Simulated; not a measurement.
Q: BiPt (NiAs type, space group No. 194) is relaxed with plane-wave PAW LDA. What lattice parameters of the conventional cell result?

A: a = 4.328 Å, c = 5.452 Å.

Space group P6_3/mmc (NiAs type). The workflow started from a Materials Project entry (that database holds measured and hypothetical structures alike); the Crystallography Open Database files this formula in space group No. 194, but the cells were not matched. Its standing as an ambient phase is unchecked. Symmetry was held in the LDA relaxation; of distortions, only those at the zone centre were tested. No spin polarisation was allowed. Axis ratios of metals converge slowly with the k-mesh, so a and c are less sure than the volume. Scalar-relativistic: spin–orbit coupling is off unless named, which matters more the heavier the elements.

Potentials: the later of the program's two PAW sets.
